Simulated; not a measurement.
A starting guess for VCu3S4:

```
CELL_PARAMETERS angstrom
      5.39120     0.00000     0.00000
      0.00000     5.39120     0.00000
      0.00000     0.00000     5.39120
ATOMIC_POSITIONS crystal
  V  0.00000 0.00000 0.00000
  Cu 0.50000 0.00000 0.00000
  Cu 0.00000 0.00000 0.50000
  Cu 0.00000 0.50000 0.00000
  S  0.23720 0.23720 0.23720
  S  0.23720 0.76280 0.76280
  S  0.76280 0.23720 0.76280
  S  0.76280 0.76280 0.23720
```
Starting moments (μB, in the order of the atoms V Cu Cu Cu S S S S): 2.0 0.0 0.0 0.0 0.0 0.0 0.0 0.0.

Q: What pressure and largest force component does DFT-PBEsol with PAW potentials find here?

A: -2.7 GPa and 0.16 eV/Å.

Q: Cell and atoms are relaxed under the start's symmetry. What changes?

A: The volume shrinks by 4.1 % and the energy changes by -6 meV/atom; space group P-43m. Structure at the end of this first relaxation, on a coarse k-mesh:
```
CELL_PARAMETERS angstrom
      5.31705     0.00000     0.00000
      0.00000     5.31705     0.00000
      0.00000     0.00000     5.31705
ATOMIC_POSITIONS crystal
  V  0.00000 0.00000 0.00000
  Cu 0.50000 0.00000 0.00000
  Cu 0.00000 0.00000 0.50000
  Cu 0.00000 0.50000 0.00000
  S  0.23902 0.23902 0.23902
  S  0.23902 0.76098 0.76098
  S  0.76098 0.23902 0.76098
  S  0.76098 0.76098 0.23902
```

This is the sulvanite structure (space group No. 215), whose prototype is this compound itself, the mineral sulvanite. Whether it is the stable phase at ambient conditions was not checked. Symmetry was held in the PBEsol relaxation; whether a distortion lowers the energy is not shown. The workflow began spin-polarised and lost its moments.

Potentials: the later of the program's two PAW sets.
